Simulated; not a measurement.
# Zn₂P and its competing phases

Method: DFT PBE, scalar-relativistic, plane waves, PAW. All cells share a 420 eV cutoff and Γ-centred k meshes spaced at most about 0.3 Å⁻¹ (about 0.25 or finer for metals, 2π included). No spin polarisation.

Energies over the elements count from the elements' standard structures at the same level, with no fitted energy shifts. The references include black phosphorus.

Temperature and zero-point effects are left out. In Zn2P P-3m1 an odd number of electrons in the primitive cell allows no gap without spin; a larger cell or a magnetic state could open one. The reference form of P is held partly by dispersion forces, which this level lacks.

The competitors are the elements and 2 reference phases of this chemical system (from databases or known types: Zn3P2, ZnP2), relaxed at the same level; other known phases may be missing.

The candidate was reached from: Co2Pd type (P-3m1).

```cif
data_structure
_symmetry_space_group_name_H-M 'P 1'
_symmetry_Int_Tables_number 1
_cell_length_a 3.2436
_cell_length_b 3.2436
_cell_length_c 5.3838
_cell_angle_alpha 90.000
_cell_angle_beta 90.000
_cell_angle_gamma 120.000
_cell_volume 49.05
loop_
_atom_site_label
_atom_site_type_symbol
_atom_site_fract_x
_atom_site_fract_y
_atom_site_fract_z
_atom_site_occupancy
Zn1 Zn 0.33333 0.66667 0.68065 1
Zn2 Zn 0.66667 0.33333 0.31935 1
P1 P 0.00000 0.00000 0.00000 1
```

The lowest competing mixture at this composition:

| phase | space group | source | share of atoms | ΔE_f (eV/atom) |
| --- | --- | --- | --- | --- |
| Zn | - | element | 0.1667 | -0.0039 |
| Zn3P2 | P4_2/nmc (No. 137) | Materials Project | 0.8333 | -0.208 |

The lowest database cell of Zn (-0.0039) lies slightly below the reference, hence the non-zero entry.

Q: What are the hull's energy here, the candidate's formation energy and its margin?

A: The hull lies at -0.174 eV/atom, the weighted sum of the last column. The candidate has 0.175 eV/atom, which is 0.35 eV/atom above it. The candidate matches no cell in the subsets of the Crystallography Open Database and the Materials Project at hand. A phase this far over the hull is unlikely to be made. It has the anti-cadmium iodide type.
